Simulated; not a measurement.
Mn₂Sn:
```
Mn2Sn
1.0
    3.93726     0.00000     0.00000
    0.00000     3.93726     0.00000
    0.00000     0.00000     6.28361
Mn Sn
4 2
Direct
  0.00000   0.00000   0.00000
  0.50000   0.50000   0.00000
  0.50000   0.00000   0.24374
  0.00000   0.50000   0.75626
  0.50000   0.00000   0.68738
  0.00000   0.50000   0.31262
```
The run is spin-polarised; directions of the spins, atom by atom: ↑ ↑ ↓ ↓ 0 0.

Relaxed with PBE. Special points in fractions of this cell's reciprocal vectors: Γ (0.000, 0.000, 0.000); X (0.000, 0.500, 0.000); M (0.500, 0.500, 0.000); Z (0.000, 0.000, 0.500); R (0.000, 0.500, 0.500); A (0.500, 0.500, 0.500).

Task: List the band energies nearest the Fermi level at these points for the unnamed program at the PBE level (PAW).

Result: In eV from the Fermi level; about four levels below and three above (degenerate sets whole), none deeper than 8.9 eV; points with the same levels are listed once.

```
k                                  below                above
---  -----------------------------------  -------------------
Γ ↑              -1.01 -0.52 -0.52 -0.08       0.19 0.19 0.55
X ↑              -1.69 -1.69 -0.91 -0.91  0.37 0.37 0.77 0.77
M ↑              -1.20 -1.20 -0.77 -0.77  0.61 0.61 0.99 0.99
Z ↑  -0.44 -0.44 -0.44 -0.32 -0.32 -0.24       0.64 0.72 0.87
R ↑              -1.72 -1.72 -0.26 -0.26  0.24 0.24 1.00 1.00
A ↑              -1.70 -1.70 -1.33 -1.33  0.64 0.64 0.71 0.71
Γ ↓        -0.93 -0.93 -0.87 -0.72 -0.72       0.52 0.72 0.72
X ↓              -1.62 -1.62 -0.29 -0.29  0.28 0.28 0.39 0.39
M ↓              -0.87 -0.87 -0.57 -0.57  0.87 0.87 1.14 1.14
Z ↓        -1.89 -1.89 -1.69 -0.85 -0.41       0.20 0.30 0.30
R ↓              -0.33 -0.33 -0.01 -0.01  0.18 0.18 0.75 0.75
A ↓              -0.58 -0.58 -0.49 -0.49  0.84 0.84 1.14 1.14
```

Space group P4/nmm. A made-up cell: these elements were put on the sites of a structure type; neither database checked (COD, Materials Project) lists it. COD files the formula under space group No. 194. Its standing as an ambient phase is unchecked. The cell was relaxed with PBE under the symmetry of its start, which this spin order keeps; its stability against distortions is not shown here. Spin order of the final state: ferrimagnetic, chosen from 2 collinear starts compared on coarse meshes (ties went to the first, and starts can fall back to one state), not a proven ground state. Scalar-relativistic: spin–orbit coupling is off unless named, which matters more the heavier the elements.

Potentials: the earlier of the program's two PAW sets.
